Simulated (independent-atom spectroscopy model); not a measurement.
## Bi₂WO₆: calculated X-ray and electron spectroscopy data

Density 9.291 g/cm³ (from a DFT-relaxed cell); formula mass 698 g/mol; mass fractions Bi 59.9 %, W 26.4 %, O 13.8 %.

**X-ray fluorescence.** Calculated with the Sherman equation for a thick sample under monochromatic light: primary fluorescence only, ideal detector. Only a fixed set of main lines is modelled (Kα, Kβ; from Sc Lℓ, Lη, Lα, Lβ1-4,6,15, Lγ1-3; from Gd Mα and Mβ, which are rough), and Siegbahn partners within 80 eV are merged at their weighted mean. Lines under 1 keV or 0.3 % are left out.

Conditions: 20.216 keV photons, incidence 60°, take-off 40° from the surface.

| energy (keV) | assignment | relative intensity | depth (μm) |
| --- | --- | --- | --- |
| 1.773 | W Mα1,2 | 0.44 | 0.45 |
| 2.422 | Bi Mα1,2 | 2.1 | 0.50 |
| 2.525 | Bi Mβ | 1.3 | 0.55 |
| 7.387 | W Lℓ | 0.67 | 2.5 |
| 8.391 | W Lα1,2 | 18.5 | 3.2 |
| 8.724 | W Lη | 0.36 | 3.4 |
| 9.419 | Bi Lℓ | 5.8 | 3.9 |
| 9.525 | W Lβ4 | 2.2 | 4.0 |
| 9.672 | W Lβ1 | 16.3 | 4.1 |
| 9.819 | W Lβ3 | 2.9 | 4.2 |
| 9.960 | W Lβ2,15 | 4.5 | 4.3 |
| 10.731 | Bi Lα2 | 11.2 | 4.0 |
| 10.839 | Bi Lα1 | 100.0 | 4.0 |
| 11.285 | W Lγ1 | 3.2 | 4.3 |
| 11.646 | W Lγ2,3 | 1.3 | 4.1 |
| 11.712 | Bi Lη | 1.8 | 4.2 |
| 12.480 | Bi Lβ6 | 1.6 | 4.4 |
| 12.691 | Bi Lβ4 | 6.5 | 4.5 |
| 12.976 | Bi Lβ2,15 | 25.1 | 4.7 |
| 13.024 | Bi Lβ1 | 74.9 | 4.7 |
| 13.211 | Bi Lβ3 | 7.4 | 4.9 |
| 15.248 | Bi Lγ1 | 14.7 | 4.5 |
| 15.582 | Bi Lγ2 | 1.7 | 4.7 |
| 15.709 | Bi Lγ3 | 2.1 | 4.8 |

The depth is the 1/e sampling depth of each line in this geometry.

**Core-loss edges.** Calculated core-loss signals from Born partial cross sections, each subshell integrated from its own tabulated edge; fine structure, white lines and giant resonances are missing. Listed are K, p, d and f edges from 35 to 3200 eV; where a pair is split by more than 0.35 of the window only the lower edge is given, and overlap of windows is ignored.

Conditions: 300 keV beam, collection semi-angle 50 mrad, window 100 eV.

```
edge (eV)  assignment  relative intensity  cross section (b)
       37      W O2,3               100.0             138000
       93     Bi O2,3                54.8              37800
      157     Bi N6,7                19.4              13400
      244      W N4,5                 4.0               5500
      424        W N3                 1.0               1420
      440     Bi N4,5                 3.6               2520
      532         O K                 7.9               1810
      679       Bi N3                0.95                655
     1809        W M5                0.32                441
     2281        W M3               0.080                110
     2580       Bi M5                0.32                223
     3177       Bi M3               0.074               51.3
```

**Electron mean free paths.** Computed with TPP-2M (inelastic) and free-atom Dirac partial waves (elastic, transport); the effective attenuation length for overlayers is L = λ(1 − 0.738 ω) with albedo ω = λ/(λ + λ_tr). The TPP-2M gap parameter is set to 0, which shortens the paths if the solid is an insulator. Both formulas are extrapolated above 2 keV.

TPP-2M valence count per formula unit: 52; free-electron plasmon energy 24.0 eV.

```csv
energy (eV),inelastic λ (nm),elastic (nm),transport (nm),albedo,attenuation length (nm)
300,0.734,0.483,2.24,0.247,0.601
1000,1.66,1.00,5.03,0.249,1.36
1200,1.91,1.11,6.03,0.240,1.57
1400,2.14,1.21,7.01,0.234,1.77
3000,3.91,1.88,16.8,0.189,3.36
4140,5.07,2.28,25.6,0.166,4.45
4250,5.18,2.32,26.4,0.164,4.56
8000,8.75,3.41,62.9,0.122,7.97
```

**Photoelectron survey.** Simulated survey. Each area is atoms × Dirac-Hartree-Slater cross section × dipole angular factor (unpolarised light) × TPP-2M mean free path, with flat transmission and tabulated elemental binding energies, so there are no chemical shifts. The TPP-2M gap parameter is set to 0, which shortens the paths if the solid is an insulator. Listed are full shells bound by more than 14 eV, with kinetic energy above 150 eV and area above 1 % of the strongest (a doublet is listed only if both partners pass the cuts on binding and kinetic energy, and then whole if its stronger partner passes 1 %); Auger lines and the 2s levels of N, O and F are left out, and shallow levels are bands in real solids.

Conditions: photon energy 1486.7 eV, 54.7° between source and analyser.

```
binding energy (eV)  assignment  relative intensity
               23.8    Bi 5d5/2                13.8
               26.9    Bi 5d3/2                 9.7
               31.4     W 4f7/2                21.1
               33.6     W 4f5/2                16.6
               36.8     W 5p3/2                 3.1
               45.3     W 5p1/2                 1.4
               75.6        W 5s                 1.5
               92.6    Bi 5p3/2                10.7
              119.0    Bi 5p1/2                 4.1
              157.0    Bi 4f7/2               100.0
              159.3       Bi 5s                 4.1
              162.3    Bi 4f5/2                78.3
              243.5     W 4d5/2                33.3
              255.9     W 4d3/2                22.9
              423.6     W 4p3/2                16.0
              440.1    Bi 4d5/2                81.9
              464.0    Bi 4d3/2                54.7
              490.4     W 4p1/2                 6.2
              532.0        O 1s                49.6
              594.1        W 4s                 5.0
              678.8    Bi 4p3/2                33.1
              805.2    Bi 4p1/2                 9.4
              939.0       Bi 4s                 7.7
```
